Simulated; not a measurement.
## TiAl3-type ThIn₃

Level of theory: DFT, PBEsol, scalar-relativistic, no spin polarisation; plane waves to 420 eV with PAW datasets, 10×10×10 k-mesh, Gaussian smearing of 0.05 eV. The datasets are the program's generated set soft_2.

```cif
data_structure
_symmetry_space_group_name_H-M 'I4/mmm'
_symmetry_Int_Tables_number 139
_cell_length_a 4.5231
_cell_length_b 4.5231
_cell_length_c 10.1400
_cell_angle_alpha 90.000
_cell_angle_beta 90.000
_cell_angle_gamma 90.000
_cell_volume 207.45
loop_
_atom_site_label
_atom_site_type_symbol
_atom_site_symmetry_multiplicity
_atom_site_Wyckoff_symbol
_atom_site_fract_x
_atom_site_fract_y
_atom_site_fract_z
_atom_site_occupancy
Th1 Th 2 a 0.00000 0.00000 0.00000 1
In1 In 2 b 0.50000 0.50000 0.00000 1
In2 In 4 d 0.00000 0.50000 0.25000 1
```

The start was a prototype's sites filled with these elements. The Crystallography Open Database lists the compound in space group Pm-3m, so this is a trial structure.

The cell above was scaled in volume, and shape and atoms were relaxed at each volume within its symmetry. Energies are counted from the cell above.

```json
{"V (Å³/atom)": "24.89", "ΔE (meV/atom)": "9.6", "P (GPa)": "3.2"}
{"V (Å³/atom)": "25.41", "ΔE (meV/atom)": "?", "P (GPa)": "?"}
{"V (Å³/atom)": "25.93", "ΔE (meV/atom)": "0.0", "P (GPa)": "-0.1"}
{"V (Å³/atom)": "26.45", "ΔE (meV/atom)": "2.5", "P (GPa)": "-1.5"}
{"V (Å³/atom)": "26.97", "ΔE (meV/atom)": "9.2", "P (GPa)": "-2.7"}
```

**Question.** Fill in the withheld row.

**Answer.** ΔE (meV/atom): 2.2, P (GPa): 1.5.

**Question.** What do the points give for the equilibrium volume, the bulk modulus and its pressure derivative (third-order Birch–Murnaghan)?

**Answer.** V0 = 25.90 Å³/atom, B0 = 73 GPa, B0′ = 4.8.

B0·V0 = 72.7 GPa × 25.90 Å³ = 11.76 eV/atom sets the scale: near the minimum ΔE ≈ ½ B0 V0 x², with x = V/V0 − 1, and a pressure of 0.7 GPa squeezes the volume by about 1 %. At the ends of the curve: x = −3.9 % predicts 8.9 meV/atom and the run gives 9.6; x = +4.1 % predicts 10.0 meV/atom and the run gives 9.2. The curve is steeper than the parabola on the compressed side and flatter on the expanded side: the bulk modulus rises with pressure.

Scalar-relativistic only: spin–orbit splittings of the heavy atoms' levels are missing. The run is a metal.

Wall-clock times with 4 atoms in the input, where recorded: PBEsol fixed-volume relaxation (4 runs), 20 to 29 s each; PBEsol single point, 31 s. They ran on 4 threads (processor not recorded). Each time covers all that its run computed. The program was a development build.
